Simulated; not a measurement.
BeB2 and its competing phases

Level of theory: DFT PBE, scalar-relativistic, plane waves, PAW. Settings: cutoff 420 eV, Γ-centred meshes spaced at most about 0.3 Å⁻¹, and about 0.25 Å⁻¹ or finer for metals (2π included), Gaussian smearing. No spin polarisation.

Energies over the elements count from the elements' standard structures at the same level, with no fitted energy shifts.

These are static total energies at zero pressure.

The competitors are the elements and 2 reference phases of this chemical system (from databases or known types: Be2B, Be4B), relaxed at the same level; other known phases may be missing.

The candidate was reached from: random cell.

```
CELL_PARAMETERS angstrom
4.26600 0.00000 0.00000
0.00000 4.26600 0.00000
0.00000 0.00000 4.26600
ATOMIC_POSITIONS crystal
Be 0.00000 0.50000 0.50000
Be 0.50000 0.00000 0.50000
Be 0.50000 0.50000 0.00000
B 0.76433 0.76433 0.76433
B 0.23567 0.23567 0.76433
B 0.23567 0.76433 0.23567
B 0.76433 0.23567 0.23567
B 0.00000 0.00000 0.00000
B 0.50000 0.50000 0.50000
```

Q: Is it stable, and against what?

A: Not stable. Its formation energy is 0.939 eV/atom. The lowest competing mixture at this composition is this:

```csv
phase,space group,source,share of atoms,ΔE_f (eV/atom)
B,-,element,0.5833,0.000
Be4B,P4/nmm (No. 129),Materials Project,0.4167,-0.016
```

The mixture lies at -0.007 eV/atom, and the candidate lies 0.95 eV/atom above it. The candidate matches no cell in the subsets of the Crystallography Open Database and the Materials Project at hand. The margin is far too high for a likely synthesis. It holds B–B bonds in all directions (shortest 1.74 Å).
